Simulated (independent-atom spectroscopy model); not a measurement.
# LuSi₂Cu₂: calculated X-ray and electron spectroscopy data

Density 7.927 g/cm³ (from a DFT-relaxed cell); formula mass 358 g/mol; mass fractions Lu 48.8 %, Si 15.7 %, Cu 35.5 %.

**Core-loss edges.** Simulated for a thin specimen: atoms × partial cross section (first Born approximation, Dirac-Hartree-Slater continuum), single scattering, no white lines or giant resonances. Listed are K, p, d and f edges from 35 to 3200 eV; where a pair is split by more than 0.35 of the window only the lower edge is given, and overlap of windows is ignored.

Conditions: 300 keV beam, collection semi-angle 10 mrad, window 200 eV.

```
edge (eV)  assignment  relative intensity  cross section (b)
       75     Cu M2,3                33.5              30800
       99     Si L2,3               100.0              91800
      196     Lu N4,5                 5.1               9300
      359     Lu N2,3                 1.4               2480
      933     Cu L2,3                 2.3               2150
     1589     Lu M4,5                0.61               1120
     1839        Si K                0.13                115
     2024       Lu M3               0.060                111
```

**Electron-excited X-ray lines.** Line intensities are computed for a thin foil, without absorption or detector efficiency. Only a fixed set of main lines is modelled (Kα, Kβ; from Sc Lℓ, Lη, Lα, Lβ1-4,6,15, Lγ1-3; from Gd Mα and Mβ, which are rough), and Siegbahn partners within 80 eV are merged at their weighted mean. Lines under 0.5 % are left out.

Conditions: 200 keV beam, spectrum up to 20 keV.

Peaks as energy (keV) (assignment, relative intensity): 0.811 (Cu Lℓ, 6.2), 0.831 (Cu Lη, 1.5), 0.929 (Cu Lα1,2, 100.0), 0.949 (Cu Lβ1, 25.7), 1.022 (Cu Lβ3,4, 5.1), 1.582 (Lu Mα1,2, 86.6), 1.633 (Lu Mβ, 24.1), 1.740 (Si Kα1,2, 86.3), 1.836 (Si Kβ1,3, 2.4), 6.753 (Lu Lℓ, 2.2), 7.650 (Lu Lα1,2, 48.3), 7.857 (Lu Lη, 0.56), 8.041 (Cu Kα1,2, 95.5), 8.607 (Lu Lβ4, 4.0), 8.709 (Lu Lβ1, 20.9), 8.738 (Lu Lβ6, 0.51), 8.847 (Lu Lβ3, 5.3), 8.905 (Cu Kβ1,3, 12.8), 9.048 (Lu Lβ2,15, 8.3), 10.144 (Lu Lγ1, 3.8), 10.490 (Lu Lγ2,3, 2.3).

**Photoelectron survey.** Simulated without chemical shifts from Dirac-Slater cross sections, dipole angular factors and TPP-2M paths; analyser transmission is flat. The TPP-2M gap parameter is set to 0, which shortens the paths if the solid is an insulator. At this photon energy non-dipole terms are ignored and TPP-2M is extrapolated. Listed are full shells bound by more than 14 eV, with kinetic energy above 150 eV and area above 1 % of the strongest (a doublet is listed only if both partners pass the cuts on binding and kinetic energy, and then whole if its stronger partner passes 1 %); Auger lines and the 2s levels of N, O and F are left out, and shallow levels are bands in real solids.

Conditions: photon energy 2984.3 eV, 54.7° between source and analyser.

```csv
binding energy (eV),assignment,relative intensity
26.7,Lu 5p3/2,3.0
33.6,Lu 5p1/2,1.6
57.3,Lu 5s,1.6
75.1,Cu 3p3/2,8.2
77.3,Cu 3p1/2,4.4
99.2,Si 2p3/2,1.6
99.8,Si 2p1/2,0.83
122.5,Cu 3s,7.5
149.7,Si 2s,5.6
196.3,Lu 4d5/2,26.1
206.1,Lu 4d3/2,18.7
359.2,Lu 4p3/2,20.8
412.4,Lu 4p1/2,10.2
506.8,Lu 4s,8.1
932.7,Cu 2p3/2,55.8
952.3,Cu 2p1/2,29.2
1096.7,Cu 2s,35.7
1589.0,Lu 3d5/2,100.0
1639.0,Lu 3d3/2,69.2
1839.0,Si 1s,48.1
2024.0,Lu 3p3/2,40.7
2264.0,Lu 3p1/2,14.9
2491.0,Lu 3s,7.9
```

**Photon attenuation.** Calculated by the mixture rule from the Elam, Ravel and Sieber tables (narrow beam).

```
hν (keV)  μ/ρ (cm²/g)  half-value layer (mm)  photo (%)  coherent (%)  incoherent (%)
   8.048        101.1                0.00865       96.7           3.3             0.1
   17.48        59.17                 0.0148       97.5           2.4             0.2
      30        13.98                 0.0625       94.2           5.0             0.8
   59.54        2.270                  0.385       84.1          10.6             5.3
    66.6        6.072                  0.144       94.7           3.3             2.0
     204       0.4067                   2.15       67.9           6.9            25.2
     300       0.2023                   4.32       48.2           6.8            45.0
     356       0.1580                   5.54       39.4           6.3            54.3
     369       0.1507                   5.80       37.6           6.2            56.2
   661.7      0.08383                   10.4       16.3           3.6            80.1
```
